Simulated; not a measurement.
Input and command of a calculation (plane waves; scalar-relativistic PAW potentials unless the input names others):

```yaml
crystal:
  lattice:
    - [4.0363944508, 0.0, 0.0]
    - [-2.0181972254, 3.4956201341, 0.0]
    - [0.0, 0.0, 26.0964602731]
  atoms:
    - { symbol: In, position: [0.6666666667, 0.3333333333, 0.2873952989] }
    - { symbol: In, position: [0.6666666667, 0.3333333333, 0.3944264889] }
    - { symbol: Se, position: [0.0, 0.0, 0.4436572181] }
    - { symbol: Se, position: [0.6666666667, 0.3333333333, 0.5564207877] }
    - { symbol: In, position: [0.3333333333, 0.6666666667, 0.6055735111] }
    - { symbol: In, position: [0.3333333333, 0.6666666667, 0.7126047011] }
basis:
  ecutwfc: 420
kpoints:
  mp_grid: { grid: [9, 9, 1] }
hamiltonian:
  xc: pbe
  dispersion: d3bj
scf:
  occupations: { method: gaussian, width: 1.0 }
  max_iter: 80
output:
  forces: true
  eigenvalues: true
  stress: true
efield:
  axis: 3
  dipole_correction: true
  ramp_width: 0.04
```

```bash
dft run input.yaml --threads 1 --pin off --max-ram 2560MiB --backend cpu --events-out ev --progress --plain --runs-dir out
```

Abridged log:
```
band count auto-derived: 62 (N_el = 84.0; filled up to band 42; 51 by the electrons, moments and atoms)
Pseudopotentials: kind: paw
Pseudopotential: In, paw, valence charge 13, recommended cutoff 420 eV (normal)
Pseudopotential: Se, paw, valence charge 16, recommended cutoff 420 eV (normal)
Functional definition: PBE
Crystal: 6 atoms, lattice volume = 368.213 Å³
Basis set: ecut = 420 eV, 7227 PW (Γ), exchange–correlation on 54×54×360 points (8 copies of the dense FFT grid, shifted against one another)
Bands: 62, of which v1, the nominal top of the filled ones, is band 42 counted from 1 (41 counted from 0)
Symmetry: 6 space group operations
Space group: P3m1 (ITA 156), of the structure as read, at distance tolerance 7.2e-5 Å
k-points: 12 of 81 (time reversal used)
Initial density: superposition of atomic densities (neutral atoms: chi_scale 0, normalization atom), corrected by the library's trained network
Initial wavefunctions: pseudopotential atomic-orbital guess
Functional: x = pbe(κ = 0.804, μ = 0.21951497), c = pbe(β = 0.06672455)
SCF iter   1: F=—  HF=-33331.884162 eV  |F-HF|=—  |Δ(HF+E_count)|=         —  Δρ=3.61e-3  dr2=5.76e-1  ethr=1.77e-3  p=-0.005 e·Å  D=-2.22e-3 V/Å  ΔV_dip=0.06 eV  dr2_dipole=2.71e-2  V_vac-E_F(+/−)=4.28/4.23 eV  ⟨swp⟩=8.3  Hψ=3445  notcnv=0
efield: sawtooth ramp at fractional position 0.9800 (placed from the atoms, in the widest stretch of the axis that holds none; the zero of the levels goes with the place), width 0.0400; the density the first Hamiltonian is built on has a dipole p = -0.005 e·Å; the dipole correction subtracts the counter field D = -2.22e-3 V/Å, which shifts the + side's vacuum level by +0.06 eV against the − side's; the planar-averaged density in the ramp window peaks in size at 4.1e-5 e/Å³
SCF iter   2: F=—  HF=-33331.842466 eV  |F-HF|=—  |Δ(HF+E_count)|=   4.17e-2  Δρ=1.40e-3  dr2=2.55e-2  ethr=6.85e-4  p= 0.000 e·Å  D=-1.27e-4 V/Å  ΔV_dip=0.00 eV  dr2_dipole=1.77e-4  V_vac-E_F(+/−)=4.38/4.38 eV  ⟨swp⟩=1.0  Hψ=864  notcnv=0
SCF iter   3: F=—  HF=-33331.841872 eV  |F-HF|=—  |Δ(HF+E_count)|=   5.94e-4  Δρ=1.20e-3  dr2=1.30e-2  ethr=3.04e-5  p=0.000 e·Å  D=3.44e-5 V/Å  ΔV_dip= 0.00 eV  dr2_dipole=9.65e-7  V_vac-E_F(+/−)=4.41/4.41 eV  ⟨swp⟩=2.0  Hψ=1085  notcnv=0
SCF iter   4: F=—  HF=-33331.838878 eV  |F-HF|=—  |Δ(HF+E_count)|=   2.99e-3  Δρ=1.79e-4  dr2=3.34e-4  ethr=1.55e-5  p=0.000 e·Å  D=7.43e-5 V/Å  ΔV_dip= 0.00 eV  dr2_dipole=7.96e-6  V_vac-E_F(+/−)=4.40/4.40 eV  ⟨swp⟩=3.0  Hψ=1369  notcnv=0
SCF iter   5: F=—  HF=-33331.838898 eV  |F-HF|=—  |Δ(HF+E_count)|=   2.07e-5  Δρ=4.94e-5  dr2=1.27e-5  ethr=3.97e-7  p=0.000 e·Å  D=5.08e-5 V/Å  ΔV_dip= 0.00 eV  dr2_dipole=5.43e-7  V_vac-E_F(+/−)=4.39/4.40 eV  ⟨swp⟩=3.0  Hψ=1200  notcnv=0
SCF iter   6: F=—  HF=-33331.838930 eV  |F-HF|=—  |Δ(HF+E_count)|=   3.15e-5  Δρ=2.28e-5  dr2=2.56e-6  ethr=1.51e-8  p=0.000 e·Å  D=4.19e-5 V/Å  ΔV_dip= 0.00 eV  dr2_dipole=2.60e-9  V_vac-E_F(+/−)=4.39/4.39 eV  ⟨swp⟩=2.2  Hψ=1238  notcnv=0
SCF iter   7: F=—  HF=-33331.838930 eV  |F-HF|=—  |Δ(HF+E_count)|=   4.05e-8  Δρ=5.18e-6  dr2=1.85e-7  ethr=3.05e-9  p=0.000 e·Å  D=4.03e-5 V/Å  ΔV_dip= 0.00 eV  dr2_dipole=6.62e-9  V_vac-E_F(+/−)=4.39/4.39 eV  ⟨swp⟩=2.0  Hψ=1090  notcnv=0
SCF iter   8: F=-33331.838930 eV  HF=-33331.838930 eV  |F-HF|=1.93e-8  |Δ(HF+E_count)|=   9.61e-8  Δρ=1.90e-6  dr2=3.20e-8  ethr=1.19e-10  p=0.000 e·Å  D=4.09e-5 V/Å  ΔV_dip= 0.00 eV  dr2_dipole=1.51e-9  V_vac-E_F(+/−)=4.39/4.39 eV  ⟨swp⟩=12.9  Hψ=3618  notcnv=0
SCF 1 converged in 8 iterations: F = -33331.838930 eV  dr2 = 3.20e-8
SCF converged after 8 iterations
Free energy (F): -33331.838930 eV
Harris-Foulkes:  -33331.838930 eV  (|F-HF|=1.93e-8)
Internal energy: -33330.188165 eV  (E = F + TS)
E sigma→0 (E₀):  -33331.013547 eV
Entropy (-TS):   -1.650765 eV (-275.128 meV/atom)
Fermi energy:    1.481450 eV
Dipole field:    D = 0.000079 V/Å  (p = 0.000162 e·Å, saw-weighted, corrected)
Work function:   Φ+ = 4.3891 eV   Φ− = 4.3912 eV
Levels:          The Fermi level and band energies are counted from a zero that moves with the ramp; work functions are not
  E_disp       = -1.623041  (pairwise vdW)
--- Forces (eV/Å), atoms counted from 1 ---
  atom   1  In     0.00000000     0.00000000    -0.77684219
  atom   2  In     0.00000000     0.00000000     0.52554050
  atom   3  Se     0.00000000     0.00000000     0.31876276
  atom   4  Se     0.00000000     0.00000000    -0.31769291
  atom   5  In     0.00000000     0.00000000    -0.52419774
  atom   6  In     0.00000000     0.00000000     0.77442880
--- Stress (GPa, compression-positive) ---
       -0.289017       0.000000       0.000000
        0.000000      -0.289017       0.000000
        0.000000       0.000000       2.071381
  P = ⅓ Tr σ = 0.4978 GPa (4.978 kbar)
```

**Question.** Find the fault.

**Answer.** The fault is a smearing of electronvolts (scf.occupations: {"method": "gaussian", "width": 0.05} → {"method": "gaussian", "width": 1.0}, the first being the value of the sound run). Setting it back cures it. The run converged all the same, with an energy at zero smearing 33.93 meV/atom below the reference's, pressure 0.50 GPa (averaged over a cell that holds vacuum), largest force 0.777 eV/Å, no gap on the mesh, so convergence alone doesn't show that an input is right. A reference run from the same start on usual settings converged with pressure 0.11 GPa (averaged over a cell that holds vacuum), largest force 0.664 eV/Å, no gap on the mesh.

It took 25 s on 1 thread of Intel(R) Xeon(R) Processor @ 2.70GHz, on a shared host, peak memory 0.62 GiB.